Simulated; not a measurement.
AlN:
```
CELL_PARAMETERS angstrom
      3.10655     0.00000     0.00000
     -1.55327     2.69035     0.00000
      0.00000     0.00000     4.97815
ATOMIC_POSITIONS crystal
  Al 0.66667 0.33333 0.49920
  Al 0.33333 0.66667 0.99920
  N  0.66667 0.33333 0.88080
  N  0.33333 0.66667 0.38080
```

Relaxed with r²SCAN.

Problem. Give the Bader charges and volumes of the independent atoms, from the unnamed program at the r²SCAN level (PAW).

Solution. 

| atom | Bader charge (e) | Bader volume (Å³) |
|---|---|---|
| Al1 | +2.49 | 3.8 |
| N3 | -2.49 | 17.0 |

Space group P6_3mc (wurtzite). Symmetry was held in the r²SCAN relaxation; phonons on a q-mesh show no instability.

Potentials: the earlier of the program's two PAW sets. The files were generated under PBE; for other functionals the program regenerates the frozen cores, and for LDA and PBEsol the local potential too.
